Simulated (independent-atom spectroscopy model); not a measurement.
## Ba₂PrSbO₆: electron backscattering and penetration

Material: Ba₂PrSbO₆, density 6.394 g/cm³ (from a DFT-relaxed cell). Monte Carlo simulation with 6000 electron tracks, free-atom Dirac elastic cross sections and the Joy-Luo stopping power; no straggling, secondaries or channelling.

Beam tilt 30° from the normal.

```tsv
beam (keV)	backscatter coefficient	mean exit energy / beam energy	depth holding 99 % of tracks (nm)	median deposition depth (nm)	radius holding 90 % of exits (nm)
20	0.44	0.75	1400	410	780
25	0.42	0.75	2100	600	1200
30	0.43	0.75	2800	800	1600
```

Run: 2.9 s of CPU time on 1 thread of Intel(R) Xeon(R) Processor @ 2.60GHz (shared host), peak memory 0.87 GiB.
